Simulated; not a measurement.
## Alloying YSi with Ge

Computed with an electronic-structure code, DFT PBE, scalar-relativistic, plane waves, PAW. Settings: 420 eV cutoff, 8×6×6 k-mesh, Gaussian smearing of 0.10 eV, no spin polarisation.

Starting point, cell and atoms relaxed:

```
Y Si
1.0
     2.14004   -5.27867    0.00000
     4.28008    0.00000   -3.84253
     4.28008    0.00000    3.84253
Y Si
4 4
Direct
  0.28063 0.30484 0.55484
  0.28063 0.80484 0.05484
  0.71937 0.69516 0.44516
  0.71937 0.19516 0.94516
  0.84755 0.16311 0.41311
  0.84755 0.66311 0.91311
  0.15245 0.83689 0.58689
  0.15245 0.33689 0.08689
```

Ge takes some of the 4 Si sites (atoms counted from 1 in the order above); cell and atoms are relaxed within the symmetry of each ordered start. The mixing energy is per mixed site over the two end members in this structure and cell, which needn't be the stable phases, so a gain doesn't show that the mixture is stable. These are small ordered cells, not random alloys.

Problem. Give the relaxed cell with Ge on sites 7 8.

Solution.
```xyz
8
Lattice="2.1442 -5.3262 0.0000 4.2892 0.0003 -3.9025 4.2892 0.0003 3.9025" Properties=species:S:1:pos:R:3 pbc="T T T"
Y     4.2892   -1.4926    0.9756
Y     4.2892   -1.4926   -2.9269
Y     6.4333   -3.8475   -0.9756
Y     6.4333   -3.8475    2.9269
Si    4.2887   -4.4591    0.9756
Si    8.5778   -4.4588    0.9756
Ge    6.4338   -0.8517   -0.9756
Ge    2.1447   -0.8520   -0.9756
```
Mixing energy 16.8 meV/site, space group Amm2 (38).

Cost: 6 runs of about 23 core-minutes in all, on Intel Xeon Platinum 8375C (Ice Lake) (shared hosts).